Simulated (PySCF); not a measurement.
HSZn (SMILES [SH][Zn], multiplicity 2): properties at several levels of theory

| quantity | value | level | conditions |
|---|---|---|---|
| dipole moment | 2.04 D | M06-2X/def2-TZVPD, PySCF | [1] |
| dipole moment | 1.75 D | PBE/def2-TZVPD, PySCF | [1] |
| dipole moment | 1.65 D | PBE/def2-TZVPD, PySCF | [2] |
| dipole moment | 1.93 D | PBE0/def2-TZVPD, PySCF | [2] |
| dipole moment | 1.95 D | r2SCAN/def2-TZVPD, PySCF | [1] |
| mean static polarisability | 61.8 bohr³ | M06-2X/def2-TZVPD, PySCF | [1] |
| mean static polarisability | 61.7 bohr³ | PBE/def2-TZVPD, PySCF | [2] |
| mean static polarisability | 62.4 bohr³ | PBE/def2-TZVPD, PySCF | [1] |
| mean static polarisability | 61.0 bohr³ | PBE0/def2-TZVPD, PySCF | [2] |
| mean static polarisability | 60.8 bohr³ | r2SCAN/def2-TZVPD, PySCF | [1] |

[1] gas phase, geometry B3LYP-D3(BJ)/def2-TZVP. [2] gas phase, geometry PBE0-D3(BJ)/def2-TZVP.

Read each number with its level of theory.
